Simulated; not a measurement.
Q: IrW in space group Pmma (No. 51; Ir on 2f, W on 2e) is relaxed with LDA in a plane-wave PAW code. What lattice parameters of the conventional cell result?

A: a = 4.414 Å, b = 2.742 Å, c = 4.784 Å.

Q: Give the free coordinates with the occupied sites.

A: In one choice of origin and axes:

| atom | site | symmetry | x | y | z |
|---|---|---|---|---|---|
| Ir | 2f | mm2 | 0.2500 | 0.5000 | 0.3242 |
| W | 2e | mm2 | 0.7500 | 0.0000 | 0.1722 |

The workflow started from a Materials Project entry (that database holds measured and hypothetical structures alike); the Crystallography Open Database files this formula in space group No. 51, but the cells were not matched. Whether it is the stable phase at ambient conditions was not checked. The LDA relaxation kept the symmetry of its start; of distortions, only those at the zone centre were tested. The run is not spin-polarised. Axis ratios of metals converge slowly with the k-mesh, so a and c are less sure than the volume. Spin–orbit coupling is left out wherever it is not named.

Potentials: the later of the program's two PAW sets.
